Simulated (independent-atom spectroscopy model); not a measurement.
**X-ray reflectivity of InSb / InP**

Model calculation of the specular X-ray reflectivity by Parratt recursion with Névot-Croce roughness and Henke factors; no beam divergence or background; θ is the grazing angle of incidence, not 2θ. Photon energy 8047.8 eV; layers from the top.

```
layer  density (g/cm³)  thickness (nm)  roughness of its top (nm)
 InSb             4.99            2.32                       0.19
  InP             4.81       substrate                       0.37
```

```tsv
θ (°)	log₁₀ R
0.1	-0.03
0.15	-0.05
0.2	-0.07
0.25	-0.12
0.3	-0.38
0.35	-1.03
0.4	-1.42
0.45	-1.71
0.5	-1.95
0.55	-2.15
0.6	-2.33
0.65	-2.49
0.7	-2.63
0.75	-2.76
0.8	-2.88
0.85	-3.00
0.9	-3.10
0.95	-3.20
1	-3.30
1.05	-3.38
1.1	-3.47
1.15	-3.55
1.2	-3.63
1.25	-3.70
1.3	-3.77
1.35	-3.84
1.4	-3.91
1.45	-3.98
1.5	-4.04
1.55	-4.11
1.6	-4.17
1.65	-4.23
1.7	-4.29
1.75	-4.35
1.8	-4.40
1.85	-4.46
1.9	-4.51
1.95	-4.57
2	-4.62
2.05	-4.67
2.1	-4.72
2.15	-4.77
2.2	-4.82
2.25	-4.87
2.3	-4.92
2.35	-4.96
2.4	-5.01
2.45	-5.05
2.5	-5.09
2.55	-5.14
2.6	-5.18
2.65	-5.22
2.7	-5.26
2.75	-5.30
2.8	-5.34
2.85	-5.37
2.9	-5.41
2.95	-5.45
3	-5.49
3.05	-5.52
```

The reflectivity stays below one half from 0.3° on. Away from its ends the grid shows no minima deeper than 0.02 in log₁₀ R, and log₁₀ R is -5.5 at 3.05°.
